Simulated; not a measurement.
Ti2CFH:
```xyz
5
Lattice="3.0237 0.0000 0.0000 -1.5119 2.6186 0.0000 0.0000 0.0000 35.0000" Properties=species:S:1:pos:R:3 pbc="T T F"
H      0.0000     0.0000    15.2537
Ti     0.0000     1.7457    16.2192
C      1.5119     0.8729    17.3865
Ti     0.0000     0.0000    18.5139
F      0.0000     1.7457    19.7463
```
Free-standing layer in the xy plane with vacuum along z and no interaction between images.

In-plane strain on the r²SCAN+D4-relaxed layer, atoms relaxed; r²SCAN+D4 (plane waves, PAW). The work function is that of the F side (towards +z); the H side of this polar layer has a different one. Strained cells keep their symmetry and size, so buckling under compression is not allowed; words on stability below refer to the unstrained layer.

```json
[
 {"strain x / y (%)": "-4 / -4", "ΔE (meV/atom)": "42.9", "tension xx (N/m)": "-11.81", "tension yy (N/m)": "-11.81", "thickness (Å)": "4.65", "work function (eV)": "4.65"},
 {"strain x / y (%)": "-2 / -2", "ΔE (meV/atom)": "?", "tension xx (N/m)": "?", "tension yy (N/m)": "?", "thickness (Å)": "?", "work function (eV)": "?"},
 {"strain x / y (%)": "-1 / 0", "ΔE (meV/atom)": "1.0", "tension xx (N/m)": "-2.12", "tension yy (N/m)": "-0.49", "thickness (Å)": "4.51", "work function (eV)": "4.42"},
 {"strain x / y (%)": "0 / 0", "ΔE (meV/atom)": "0.0", "tension xx (N/m)": "0.00", "tension yy (N/m)": "0.00", "thickness (Å)": "4.49", "work function (eV)": "4.41"},
 {"strain x / y (%)": "1 / 0", "ΔE (meV/atom)": "1.0", "tension xx (N/m)": "2.00", "tension yy (N/m)": "0.52", "thickness (Å)": "4.48", "work function (eV)": "4.42"},
 {"strain x / y (%)": "2 / 2", "ΔE (meV/atom)": "10.0", "tension xx (N/m)": "4.89", "tension yy (N/m)": "4.89", "thickness (Å)": "4.43", "work function (eV)": "4.44"},
 {"strain x / y (%)": "4 / 4", "ΔE (meV/atom)": "?", "tension xx (N/m)": "?", "tension yy (N/m)": "?", "thickness (Å)": "?", "work function (eV)": "?"}
]
```

Complete the blanks.


- -2 / -2, ΔE (meV/atom): 10.3
- -2 / -2, tension xx (N/m): -5.41
- -2 / -2, tension yy (N/m): -5.41
- -2 / -2, thickness (Å): 4.57
- -2 / -2, work function (eV): 4.49
- 4 / 4, ΔE (meV/atom): 38.8
- 4 / 4, tension xx (N/m): 9.14
- 4 / 4, tension yy (N/m): 9.14
- 4 / 4, thickness (Å): 4.37
- 4 / 4, work function (eV): 4.50

Space group P3m1 (Janus MXene-type). The layer was typed in or built on a layer type; whether it exists free-standing was not checked. Symmetry was held in the r²SCAN+D4 relaxation; its stability against distortions is not shown here. No spin polarisation was allowed.

Potentials: the later of the program's two PAW sets.
